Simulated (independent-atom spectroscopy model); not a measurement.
Simulated ion backscattering from a thin film (Rutherford cross sections with L'Ecuyer screening, mean atomic weights, no energy loss or resonances); ideal resolution, and atoms about as light as the ion give no peak. Conditions: 2 MeV ⁴He ions, scattering angle 120°.

Q: Every element of the compound shows at least one peak. Which elements are present, and in what ratio?

```tsv
energy (keV)	relative intensity
269	1.0
927	28.5
1579	94.3
1757	100.0
```

In this model the signal per atom, relative to the largest, is 0.00335 for the peak at 269, 0.0357 for the peak at 927, 0.314 for the peak at 1579, 1.00 for the peak at 1757.

A: Li₃NbV₃O₈. Assignments: 269 Li, 927 O, 1579 V, 1757 Nb. Intensity over signal per atom gives Li 1.0/0.00335 ≈ 300, O 28.5/0.0357 ≈ 800, V 94.3/0.314 ≈ 300, Nb 100.0/1.00 ≈ 100, in the ratio 3 : 8 : 3 : 1.
